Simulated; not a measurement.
RbVF3:
```
CELL_PARAMETERS angstrom
      0.00000     4.17004     4.17004
      4.17004     0.00000     4.17004
      4.17004     4.17004     0.00000
ATOMIC_POSITIONS crystal
  Rb 0.25000 0.25000 0.25000
  V  0.50000 0.50000 0.50000
  F  0.75000 0.25000 0.25000
  F  0.25000 0.75000 0.25000
  F  0.25000 0.25000 0.75000
  Rb 0.75000 0.75000 0.75000
  V  0.00000 0.00000 0.00000
  F  0.25000 0.75000 0.75000
  F  0.75000 0.25000 0.75000
  F  0.75000 0.75000 0.25000
```
The run started spin-polarised and ended in G-type antiferromagnetic order, with neighbouring V moments opposed.

Relaxed with r²SCAN. Special points in fractions of this cell's reciprocal vectors: Γ (0.000, 0.000, 0.000); X (0.500, 0.000, 0.500); U (0.625, 0.250, 0.625); K (0.375, 0.375, 0.750); L (0.500, 0.500, 0.500); W (0.500, 0.250, 0.750).

**Question.** List the band energies nearest the valence-band maximum at these points for r²SCAN in a plane-wave PAW code.

**Answer.** In eV from the valence-band maximum; about four levels below and three above (degenerate sets whole), none deeper than 8.9 eV; points with the same levels are listed once.

```
k                                  below                above
---  -----------------------------------  -------------------
Γ ↑  -5.53 -5.53 -5.53 -0.18 -0.18 -0.18       2.77 2.92 2.92
X ↑                -5.55 -0.15 0.00 0.00  2.99 3.10 4.10 4.10
U ↑              -5.63 -0.10 -0.02 -0.01       3.13 3.19 4.07
L ↑        -5.80 -5.80 -0.06 -0.06 -0.06  3.45 3.45 4.00 4.00
W ↑         -5.75 -5.75 -0.06 -0.06 0.00  3.08 3.22 4.09 4.09
```

Space group Pm-3m (cubic perovskite). The first step of the workflow began from a Materials Project structure, measured or hypothetical; the Crystallography Open Database files this formula in space group No. 221, but the cells were not matched. Its standing as an ambient phase is unchecked. Symmetry was held in the r²SCAN relaxation, as lowered by the spin order; whether a distortion lowers the energy is not shown. The final state is antiferromagnetic, chosen from 3 collinear starts compared on coarse meshes (ties went to the first, and starts can fall back to one state), not a proven ground state. Other orbital occupations within this spin state were not tried. No Hubbard U is applied. Point labels and valley counts follow the cell and symmetry of the run, lower than the named group. Scalar-relativistic: spin–orbit coupling is off unless named, which matters more the heavier the elements.

Potentials: the later of the program's two PAW sets.
